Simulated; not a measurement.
Co3O4:
```yaml
crystal:
  lattice:
    - [0.00000, 4.01999, 4.01999]
    - [4.01999, 0.00000, 4.01999]
    - [4.01999, 4.01999, 0.00000]
  atoms:
    - { symbol: Co, position: [0.87500, 0.37500, 0.37500] }
    - { symbol: Co, position: [0.37500, 0.87500, 0.37500] }
    - { symbol: Co, position: [0.37500, 0.37500, 0.87500] }
    - { symbol: Co, position: [0.75000, 0.75000, 0.75000] }
    - { symbol: Co, position: [0.00000, 0.00000, 0.00000] }
    - { symbol: Co, position: [0.37500, 0.37500, 0.37500] }
    - { symbol: O, position: [0.61167, 0.61167, 0.61167] }
    - { symbol: O, position: [0.13833, 0.13833, 0.13833] }
    - { symbol: O, position: [0.13833, 0.13833, 0.58502] }
    - { symbol: O, position: [0.61167, 0.61167, 0.16498] }
    - { symbol: O, position: [0.61167, 0.16498, 0.61167] }
    - { symbol: O, position: [0.13833, 0.58502, 0.13833] }
    - { symbol: O, position: [0.16498, 0.61167, 0.61167] }
    - { symbol: O, position: [0.58502, 0.13833, 0.13833] }
```

Relaxed with r²SCAN. The run started spin-polarised and ended antiferromagnetic, with the two tetrahedral Co antiparallel and no moment on the octahedral Co. Special points in fractions of this cell's reciprocal vectors: Γ (0.000, 0.000, 0.000); X (0.500, 0.000, 0.500); U (0.625, 0.250, 0.625); K (0.375, 0.375, 0.750); L (0.500, 0.500, 0.500); W (0.500, 0.250, 0.750).

Task: List the band energies nearest the valence-band maximum at these points for the unnamed program at the r²SCAN level (PAW).

Result: In eV from the valence-band maximum; about four levels below and three above (degenerate sets whole), none deeper than 8.9 eV; points with the same levels are listed once.

```json
[
 {"k": "Γ ↑", "below": "-0.67 -0.67 -0.67 -0.43 -0.43", "above": "1.91 1.91 1.91"},
 {"k": "X ↑", "below": "-0.29 -0.28 -0.28 0.00", "above": "1.09 1.49 1.49"},
 {"k": "U ↑", "below": "-0.42 -0.34 -0.18 -0.05", "above": "1.27 1.64 1.64"},
 {"k": "L ↑", "below": "-0.64 -0.47 -0.13 -0.13", "above": "1.73 1.73 2.01"},
 {"k": "W ↑", "below": "-0.46 -0.40 -0.12 -0.06", "above": "1.28 1.49 1.87 1.88"}
]
```

Space group Fd-3m. The workflow started from a Materials Project entry (that database holds measured and hypothetical structures alike); the Crystallography Open Database files this formula in space group No. 227, but the cells were not matched. Whether it is the stable phase at ambient conditions was not checked. Symmetry was held in the r²SCAN relaxation, as lowered by the spin order; its stability against distortions is not shown here. The final state is antiferromagnetic, chosen from 2 collinear starts compared on coarse meshes (ties went to the first, and starts can fall back to one state), not a proven ground state. Other orbital occupations within this spin state were not tried. No Hubbard U is applied. Point labels and valley counts follow the cell and symmetry of the run, lower than the named group.

Potentials: the earlier of the program's two PAW sets. The files were generated under PBE; for other functionals the program regenerates the frozen cores, and for LDA and PBEsol the local potential too.
